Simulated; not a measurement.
Input:

MgTe:
```cif
data_Mg2Te2
_chemical_formula_sum 'Mg2 Te2'
_space_group_name_H-M_alt 'P63mc'
_space_group_IT_number 186
_space_group_name_Hall 'P 6c -2c'
_cell_length_a 4.57661
_cell_length_b 4.57661
_cell_length_c 7.45604
_cell_angle_alpha 90.000
_cell_angle_beta 90.000
_cell_angle_gamma 120.000
loop_
_atom_site_label
_atom_site_type_symbol
_atom_site_symmetry_multiplicity
_atom_site_Wyckoff_symbol
_atom_site_fract_x
_atom_site_fract_y
_atom_site_fract_z
_atom_site_occupancy
Mg1 Mg 2 b 0.66667 0.33333 0.00068 1
Te1 Te 2 b 0.33333 0.66667 0.12452 1
```

This is the r²SCAN-relaxed structure.

Problem. All from DFT-r²SCAN with PAW potentials, unless another level is named. Give the band gap.

Solution. 3.16 eV (direct).

Problem. Predict the gap with spin–orbit coupling.

Solution. 2.90 eV.

Problem. Give the HSE06 gap on the r²SCAN cell.

Solution. 3.32 eV.

Problem. What about the electron effective mass?

Solution. 0.18, 0.20, 0.20 mₑ (principal values).

Problem. Next, the valence-band maximum?

Solution. at Γ.

Problem. What about the weight of the valence-edge state by species (Voronoi cells)?

Solution. Te 83 %, Mg 17 %.

Space group P6_3mc (wurtzite). The cell was relaxed with r²SCAN under the symmetry of its start; of distortions, only those at the zone centre were tested. Spin–orbit coupling is left out wherever it is not named.

Potentials: the later of the program's two PAW sets.
